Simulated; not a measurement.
Ti2N (anti-anatase, I4_1/amd) at seven volumes, DFT-LDA with PAW potentials, shape and atoms relaxed at each. One row is withheld.

```csv
V (Å³/atom),P (GPa)
10.946,23.00
11.306,14.16
11.667,6.56
12.028,0.01
12.389,?
12.750,-10.39
13.111,-14.50
```

### Question
Fit the shown pressures and predict the withheld one.

### Answer
P = (3/2)B₀(x^(7/2) − x^(5/2))[1 + (3/4)(B′ − 4)(x − 1)] with x = (V₀/V)^(2/3). Least squares on the six rows gives V₀ = 12.030 Å³/atom, B₀ = 201 GPa, B′ = 4.09. At V = 12.389, x = 0.9806 and P = -5.57 GPa. The run itself gave -5.60 GPa.

The first step of the workflow began from a Materials Project structure, measured or hypothetical; the Crystallography Open Database files this formula in space group No. 141, but the cells were not matched. Whether it is the stable phase at ambient conditions was not checked. The cell was relaxed with LDA under the symmetry of its start; its stability against distortions is not shown here. The run is not spin-polarised.

Potentials: the later of the program's two PAW sets.
